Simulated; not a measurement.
Simulated powder pattern, Mo Kα, λ = 0.71073 Å (kinematic, ideal powder, no thermal factors, no anomalous dispersion; the 30 strongest lines at most, above 1 %, up to 2θ = 45°):

```
2θ (°)  d (Å)  I/Imax (%)
------  -----  ----------
14.24   2.867          26
16.46   2.483         100
23.35   1.756          73
27.46   1.497          13
28.70   1.434          25
33.26   1.242          12
36.35   1.139         4.6
37.33   1.110          31
41.04   1.014          22
43.66   0.956         2.7
```

The pattern belongs to a structure relaxed with plane-wave PAW LDA.

The compound is ZnS.

**Question.** Give the crystal system and the lattice parameters.

**Answer.** cubic, Fm-3m; a = 4.966 Å.

This is a known high-pressure phase of the composition, computed here at zero pressure and temperature. The cell was relaxed with LDA under the symmetry of its start; of distortions, only those at the zone centre were tested.

Potentials: the earlier of the program's two PAW sets. The files were generated under PBE; for other functionals the program regenerates the frozen cores, and for LDA and PBEsol the local potential too.
